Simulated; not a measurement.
**PaIn in the CuAu-type structure**

Method: PBEsol, scalar-relativistic; collinear spin; PAW, 420 eV, 10×10×6 k-mesh, Gaussian smearing of 0.05 eV; PAW files: the program's generated set soft_2.

```
CELL_PARAMETERS angstrom
3.08383 0.00000 0.00000
0.00000 3.08383 0.00000
0.00000 0.00000 4.95927
ATOMIC_POSITIONS crystal
Pa 0.00000 0.00000 0.00000
In 0.50000 0.50000 0.50000
```

The structure was built from a prototype; whether the compound forms in it isn't claimed.

Magnetic state: non-magnetic, site spin moments none.

The cell has space group P4/mmm (read at 0.01 Å). In it the stress is 0.04, 0.04, -0.03, 0.00, 0.00, 0.00 GPa, so the shape isn't fully relaxed, and the largest force component 0.000 eV/Å. Each change below starts from this cell, without further relaxation. Stress is in GPa, positive in compression, in the order xx, yy, zz, yz, xz, xy; energies are counted from the cell above and are free energies with the smearing's entropy, which match forces and stress in a metal.

Problem. What happens when atom 2 (In) is moved by 0.08 Å along z?

Solution. The energy changes by 20.3 meV per cell, and the force on it along the shift is -0.513 eV/Å (−F/u = 6.42 eV/Å²). Stress: 0.27, 0.27, 0.28, 0.00, 0.00, 0.00.
```tsv
atom	Fx (eV/Å)	Fy	Fz
Pa1	0.000	0.000	0.513
In2	0.000	0.000	-0.513
```
In a harmonic crystal the energy would rise by −½F·u = ½ × 6.42 × 0.08² eV = 20.5 meV, which matches.

For elements this heavy, spin–orbit coupling would shift levels and gaps; it isn't included here. The run wasn't fully tested for a lower electronic state. The starting moments died out; a magnetic state reached from other starts isn't excluded.

Timing: of two timed runs behind this (inputs of 2 atoms), the shorter needed 10 s of wall time and the longer 11 s, on 4 threads (processor not recorded). Among them: PBEsol single point, 10 s. The program was a development build.
